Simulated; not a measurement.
## Sc2S: relaxed-ion elastic tensor

Computed with an electronic-structure code, DFT PBE, scalar-relativistic, plane waves, PAW. Plane waves to 420 eV; Γ-centred k mesh 6×6×6; Gaussian smearing of 0.10 eV. No spin polarisation.

Equilibrium structure at this level:
```
CELL_PARAMETERS angstrom
0.00000 4.98414 4.98414
4.98414 0.00000 4.98414
4.98414 4.98414 0.00000
ATOMIC_POSITIONS crystal
Sc 0.86962 0.39113 0.86962
Sc 0.39113 0.86962 0.86962
Sc 0.85887 0.38038 0.38038
Sc 0.86962 0.86962 0.39113
Sc 0.38038 0.38038 0.85887
Sc 0.86962 0.86962 0.86962
Sc 0.38038 0.85887 0.38038
Sc 0.38038 0.38038 0.38038
S 0.12500 0.12500 0.62500
S 0.12500 0.12500 0.12500
S 0.62500 0.12500 0.12500
S 0.12500 0.62500 0.12500
```

The cell was found from a proposed guess, not taken from experiment. In a metal, frequencies and elastic constants depend on the k mesh and the smearing, soft modes and shear constants most.

Task: Give the relaxed-ion elastic constants (GPa, Voigt order xx yy zz yz xz xy, on the Cartesian axes of the cell above).

Result:
C11 = 104.6, C12 = 56.2, C13 = 56.2, C22 = 104.6, C23 = 56.2, C33 = 104.6, C44 = 40.6, C55 = 40.6, C66 = 40.6 GPa; the others vanish.

Task: Is the crystal stable against homogeneous strain?

Result: Yes: the least eigenvalue of the tensor is 40.6 GPa.

Task: And the moduli of a polycrystal (Hill averages)?

Result: B = 72 GPa, G = 33 GPa, E = 86 GPa, ν = 0.30.

Time and hardware: the PBE elastic-constant run behind this (12 atoms in its input) took 32 min of wall time on one thread of Arm Neoverse N1, with a peak memory of 0.92 GiB. Launch command: `dft run input.yaml --threads 1 --pin off --max-ram 2560MiB --backend cpu --events-out ev --progress --plain --runs-dir out`. The host was shared, and the program was a development build.
